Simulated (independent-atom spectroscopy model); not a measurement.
**Simulated characterisation of ScCu**

Density 5.219 g/cm³ (from a cell in the Crystallography Open Database); formula mass 108 g/mol; mass fractions Sc 41.4 %, Cu 58.6 %.

**Electron backscattering and penetration.** Monte Carlo simulation with 6000 electron tracks, free-atom Dirac elastic cross sections and the Joy-Luo stopping power; no straggling, secondaries or channelling.

Beam tilt 45° from the normal.

```
beam (keV)  backscatter coefficient  mean exit energy / beam energy  depth holding 99 % of tracks (nm)  median deposition depth (nm)  radius holding 90 % of exits (nm)
         7                     0.39                            0.71                                290                            81                                180
        10                     0.39                            0.72                                510                           150                                320
        50                     0.38                            0.73                               8000                          2300                               4900
```

**Microprobe k-ratios.** k-ratios are calculated against notional pure-element standards by Monte Carlo with 8000 tracks; absorption is included, secondary fluorescence is not, and H to Be give no line.

Beam 20 keV at normal incidence, take-off angle 40°.

```
 line  mass share (%)  k-ratio  k / mass fraction  escaping fraction  mean depth (nm)
Sc Kα            41.4    0.407               0.98               0.91              510
Cu Kα            58.6    0.563               0.96               0.97              410
```

Time and hardware: of two timed runs behind this (inputs of 2 atoms), the shorter needed 0.8 s of wall time and the longer 2 s, on one thread of Intel Xeon at 2.6 GHz (Ice Lake). The hosts were shared with other jobs.
